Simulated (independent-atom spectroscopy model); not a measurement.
**Angle-resolved photoemission from 0.33 nm CaF₂ on InP**

Simulated: angle-resolved photoelectron peak ratio of a uniform film on a substrate, with effective attenuation lengths from TPP-2M inelastic mean free paths (nominal band gaps) corrected for elastic scattering by the single-scattering albedo, Dirac-Hartree-Slater cross sections, magic-angle geometry in the dipole approximation. Angles are from the surface normal. Film CaF₂ (2.95 g/cm³) on InP (4.81 g/cm³), photon energy 1486.7 eV, peaks F 1s (film) and In 3d5/2 (substrate).

Attenuation lengths: 2.15 nm for the film peak in the film, 2.69 nm for the substrate peak in the film and 1.98 nm in the substrate.

The ratio is R = R∞·[1 − exp(−d/(L_f cos θ))]/exp(−d/(L_s cos θ)), with L_f and L_s the first two lengths and R∞ = 0.8399 the ratio of the bulk signals, which holds the third.

```tsv
emission angle (°)	film/substrate ratio
0	0.135
10	0.137
20	0.144
30	0.157
40	0.179
45	0.195
50	0.216
55	0.245
```
